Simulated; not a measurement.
MgO (CsCl type, Pm-3m) under volume change, PBEsol in a plane-wave PAW code, scaled uniformly.

```
V (Å³/atom)  E − E(relaxed) (meV/atom)  P (GPa)  gap on the k-mesh (eV)
-----------  -------------------------  -------  ----------------------
8.310                                …        …                       …
8.584                             16.9    10.38                    3.06
8.858                              4.0     4.80                    2.75
9.132                              0.0     0.02                    2.47
9.406                              3.5    -4.09                    2.21
9.680                                …        …                       …
9.954                             29.3   -10.65                    1.75
```

**Question.** Fill in the missing entries.

**Answer.** 
- 8.310, E − E(relaxed) (meV/atom): 40.0
- 8.310, P (GPa): 16.90
- 8.310, gap on the k-mesh (eV): 3.38
- 9.680, E − E(relaxed) (meV/atom): 13.6
- 9.680, P (GPa): -7.61
- 9.680, gap on the k-mesh (eV): 1.97

**Question.** What does a third-order Birch–Murnaghan fit give for V₀, B₀ and B′?

**Answer.** V₀ = 9.13 Å³/atom, B₀ = 147 GPa, B′ = 4.1.

**Question.** How does the gap respond to pressure near equilibrium?

**Answer.** dE_g/d ln V ≈ -9.0 eV, so dE_g/dP = −(dE_g/d ln V)/B₀ ≈ 61 meV/GPa (for the gap sampled on this mesh).

This is a known high-pressure phase of the composition, computed here at zero pressure and temperature. The PBEsol relaxation kept the symmetry of its start. At this level the phase is dynamically unstable (imaginary phonons).

Potentials: the earlier of the program's two PAW sets. The files were generated under PBE; for other functionals the program regenerates the frozen cores, and for LDA and PBEsol the local potential too.
